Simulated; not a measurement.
Consider the following.

Al2O3 (space group Cmc2_1)

```yaml
crystal:
  lattice:
    - [4.81736, -2.73388, 0.00000]
    - [4.81736, 2.73388, 0.00000]
    - [0.00000, 0.00000, 4.88919]
  atoms:
    - { symbol: Al, position: [0.99357, 0.67106, 0.43107] }
    - { symbol: Al, position: [0.00643, 0.32894, 0.93107] }
    - { symbol: Al, position: [0.32894, 0.00643, 0.43107] }
    - { symbol: Al, position: [0.67106, 0.99357, 0.93107] }
    - { symbol: O, position: [0.78072, 0.21928, 0.99227] }
    - { symbol: O, position: [0.21928, 0.78072, 0.49227] }
    - { symbol: O, position: [0.89855, 0.65930, 0.08666] }
    - { symbol: O, position: [0.10145, 0.34070, 0.58666] }
    - { symbol: O, position: [0.34070, 0.10145, 0.08666] }
    - { symbol: O, position: [0.65930, 0.89855, 0.58666] }
```

The atoms are displaced by Q × the pattern below (from a DFPT mode at Γ, largest move 1; Q in Å), at fixed cell.

| atom | x | y | z |
|---|---|---|---|
| Al1 | -0.042 | 0.434 | 0.281 |
| Al2 | 0.042 | -0.434 | 0.281 |
| Al3 | 0.042 | 0.434 | 0.281 |
| Al4 | -0.042 | -0.434 | 0.281 |
| O5 | 0.000 | 0.248 | -0.969 |
| O6 | 0.000 | -0.248 | -0.969 |
| O7 | 0.394 | -0.600 | 0.010 |
| O8 | -0.394 | 0.600 | 0.010 |
| O9 | -0.394 | -0.600 | 0.010 |
| O10 | 0.394 | 0.600 | 0.010 |

The numbers are results of LDA (plane waves to 420 eV, PAW, scalar-relativistic), not measurements. k mesh 7×7×7 (Γ-centred), Fermi-Dirac smearing 0.05 eV. The energy includes the smearing's −TS. Al2O3 was relaxed with its symmetry unable to fall. This structure of Al2O3 comes from the Materials Project and wasn't matched to a measured cell, so whether it has been observed is unchecked; the measured ambient cells at hand have space group No. 167. ΔE is measured from the undisplaced structure.

The scan covers Q from -0.180 to 0.180 Å in 13 points.

**Question.** Is this a single well or a double well?

**Answer.** A single well with its minimum at or next to zero displacement.

**Question.** What is the energy change at Q = 0.180 Å?

**Answer.** 394 meV/cell.

**Question.** What harmonic wavenumber does the curvature at Q = 0 give?

**Answer.** 259 cm⁻¹.

(A displaced cell: forces are minus the slopes of the energy, force constants its curvatures, and phonons follow from these.)
